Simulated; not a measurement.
An input:

Input:
```yaml
crystal:
  lattice:
    - [3.6669316325, 0.0, 0.0]
    - [0.0, 3.6669316325, 0.0]
    - [0.0, 0.0, 3.6669316325]
  atoms:
    - { symbol: Fe, position: [0.0, 0.5, 0.5], spin: 2.56 }
    - { symbol: Fe, position: [0.5, 0.0, 0.5], spin: 2.56 }
    - { symbol: Fe, position: [0.5, 0.5, 0.0], spin: 2.56 }
    - { symbol: Pt, position: [0.0, 0.0, 0.0], spin: 0.39 }
kpoints:
  mp_grid: { grid: [11, 11, 11] }
  band_path:
    path:
      - [[0.0, 0.0, 0.0], [0.0, 0.5, 0.0], [0.5, 0.5, 0.0], [0.0, 0.0, 0.0], [0.5, 0.5, 0.5], [0.0, 0.5, 0.0]]  # Γ-X-M-Γ-R-X
      - [[0.5, 0.5, 0.5], [0.5, 0.5, 0.0]]  # R-M
    npoints: 18
basis: { xc_grid: 2 }
hamiltonian:
  xc: pbesol
  pseudopotentials: { kind: paw }
magnetization: { spin_polarized: true }
scf:
  n_extra_bands: 13
  convergence: { dr2_threshold: 0.0000000001 }
  occupations: { method: gaussian, width: 0.1 }
checkpoint: { write: metal.run }
output:
  forces: true
  stress: true
  eigenvalues: true
  cutoff_correction: 700 eV
  dos:
    e_range: [-15.0, 12.0]
    de: 0.05
    nscf_kmesh: { grid: [17, 17, 17] }
    projected: { site_lists: { cell: [Fe, Pt] } }
```

Q: How many symmetry operations and irreducible k-points will the run report?

A: 48 operations, 56 of 1331 k-points.

Q: With a cutoff of 420 eV, how many plane waves at Γ?

A: 949.

It took around 90 core-seconds (rough) on shared server cores.

Space group Pm-3m (Cu3Au type). The workflow started from an entry of the Crystallography Open Database (COD), which files this formula under 2 space groups. Whether it is the stable phase at ambient conditions was not checked. The PBEsol relaxation kept the symmetry of its start; its stability against distortions is not shown here. Spin order of the final state: ferromagnetic, chosen from 4 collinear starts compared on coarse meshes (ties went to the first, and starts can fall back to one state), not a proven ground state. Spin–orbit coupling is left out wherever it is not named.

Potentials: the later of the program's two PAW sets.

The program is a plane-wave DFT code.
